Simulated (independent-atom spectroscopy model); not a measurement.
## X-ray reflectivity of WS₂ / InP

Calculated: specular X-ray reflectivity by Parratt recursion with Névot-Croce roughness and Henke factors; no beam divergence or background; θ is the grazing angle of incidence, not 2θ. Photon energy 10000 eV; layers from the top.

```
layer  density (g/cm³)  thickness (nm)  roughness of its top (nm)
  WS₂             6.59            2.27                       0.76
  InP             4.81       substrate                       0.76
```

(θ (°), log₁₀ R): (0.100, -0.02), (0.150, -0.04), (0.200, -0.07), (0.250, -0.49), (0.300, -1.15), (0.350, -1.53), (0.400, -1.83), (0.450, -2.08), (0.500, -2.30), (0.550, -2.50), (0.600, -2.69), (0.650, -2.87), (0.700, -3.05), (0.750, -3.23), (0.800, -3.40), (0.850, -3.58), (0.900, -3.76), (0.950, -3.94), (1.000, -4.13), (1.050, -4.31), (1.100, -4.51), (1.150, -4.70), (1.200, -4.90), (1.250, -5.10), (1.300, -5.30), (1.350, -5.51), (1.400, -5.71), (1.450, -5.91), (1.500, -6.10), (1.550, -6.29), (1.600, -6.47), (1.650, -6.64), (1.700, -6.81), (1.750, -6.97), (1.800, -7.13), (1.850, -7.29), (1.900, -7.45), (1.950, -7.62), (2.000, -7.79), (2.050, -7.96)

The reflectivity stays below one half from 0.25° on. Away from its ends the grid shows no minima deeper than 0.02 in log₁₀ R, and log₁₀ R is -8.0 at 2.05°.
